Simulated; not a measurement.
MgO:
```yaml
crystal:
  lattice:
    - [3.49395, 0.00000, 0.00000]
    - [-1.74697, 3.02585, 0.00000]
    - [0.00000, 0.00000, 4.19404]
  atoms:
    - { symbol: Mg, position: [0.66667, 0.33333, 0.75000] }
    - { symbol: Mg, position: [0.33333, 0.66667, 0.25000] }
    - { symbol: O, position: [0.66667, 0.33333, 0.25000] }
    - { symbol: O, position: [0.33333, 0.66667, 0.75000] }
```

x, y and z are the axes in which the lattice vectors are written.

Task: Give the high-frequency dielectric tensor and the Born effective charge tensors of the independent atoms from DFPT, plane-wave PAW PBEsol.

Result: 
ε∞:
```
3.05  0.00  0.00
0.00  3.05  0.00
0.00  0.00  3.07
```
Z* of atom 1 (Mg), rows: field, columns: displacement, in e:
```
1.77  0.00  0.00
0.00  1.77  0.00
0.00  0.00  2.01
```
Z* of atom 3 (O), rows: field, columns: displacement, in e:
```
-1.77   0.00   0.00
 0.00  -1.77   0.00
 0.00   0.00  -2.01
```

Space group P6_3/mmc. The first step of the workflow began from a Materials Project structure, measured or hypothetical; the Crystallography Open Database copy checked does not list it. It is not the phase usual at ambient conditions (space group No. 225). The cell was relaxed with PBEsol under the symmetry of its start; phonons on a q-mesh show no instability.

Potentials: the later of the program's two PAW sets.
